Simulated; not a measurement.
ZrAg:
```xyz
4
Lattice="3.4789 0.0000 0.0000 0.0000 3.4789 0.0000 0.0000 0.0000 6.6115" Properties=species:S:1:pos:R:3 pbc="T T T"
Zr     1.7394     0.0000     0.9546
Zr     0.0000     1.7394     5.6568
Ag     1.7394     0.0000     4.0503
Ag     0.0000     1.7394     2.5612
```

This is the r²SCAN-relaxed structure.

Task: All from the unnamed program at the r²SCAN level (PAW), unless another level is named. Predict the formation energy from the elements (no fitted shifts).

Result: -0.13 eV/atom.

Task: What about the density of states at the Fermi level?

Result: 0.57 states/eV per atom (mean over ±0.08 eV).

Space group P4/nmm. The first step of the workflow began from a Materials Project structure, measured or hypothetical; the Crystallography Open Database files this formula in space group No. 129, but the cells were not matched. Whether it is the stable phase at ambient conditions was not checked. The r²SCAN relaxation kept the symmetry of its start; its stability against distortions is not shown here. The run is not spin-polarised. The references are the lowest solids computed at this level, not always the standard phases. Scalar-relativistic: spin–orbit coupling is off unless named, which matters more the heavier the elements.

Potentials: the later of the program's two PAW sets.
